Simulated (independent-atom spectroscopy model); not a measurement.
# Nb₂Cr₄Si₅: electron backscattering and penetration

Material: Nb₂Cr₄Si₅, density 6.174 g/cm³ (from a DFT-relaxed cell). Monte Carlo simulation with 6000 electron tracks, free-atom Dirac elastic cross sections and the Joy-Luo stopping power; no straggling, secondaries or channelling.

Input settings:

```yaml
task: "sem"
elements: ["Nb", "Cr", "Si"]
counts: [2, 4, 5]
density: 6.174   # g/cm^3
beam_energy: [3, 5, 50]   # keV
tilt: 30   # deg
```

Beam tilt 30° from the normal.

```
beam (keV)  backscatter coefficient  mean exit energy / beam energy  depth holding 99 % of tracks (nm)  median deposition depth (nm)  radius holding 90 % of exits (nm)
         3                     0.31                            0.68                                 66                            20                                 38
         5                     0.33                            0.69                                150                            44                                 85
        50                     0.33                            0.70                               6700                          2000                               4000
```

Run: 2.2 s of CPU time on 1 thread of Intel(R) Xeon(R) Processor @ 2.60GHz (shared host), peak memory 0.87 GiB.
